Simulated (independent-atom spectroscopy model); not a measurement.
Calculated for a thin film: kinematic factor at the mean atomic weight, Rutherford cross section in the laboratory frame with L'Ecuyer screening, area = atoms × cross section. Energy loss, isotope splitting and nuclear resonances are left out, resolution is ideal, and atoms about as light as the ion give no peak. Conditions: 1.5 MeV ⁴He ions, scattering angle 150°.

Q: Which composition gives this spectrum?

| energy (keV) | relative intensity |
| --- | --- |
| 350 | 0.90 |
| 1162 | 36.2 |
| 1368 | 100.0 |

In this model the signal per atom, relative to the largest, is 0.00451 for the peak at 350, 0.181 for the peak at 1162, 1.00 for the peak at 1368.

A. Dy₃Ni₁₃B₂
B. DyNiB₄
C. Dy₂Ni₃B₆
D. DyNi₂B₂

A: D. Assignments: 350 B, 1162 Ni, 1368 Dy. Intensity over signal per atom gives B 0.90/0.00451 ≈ 200, Ni 36.2/0.181 ≈ 200, Dy 100.0/1.00 ≈ 100, in the ratio 2 : 2 : 1.
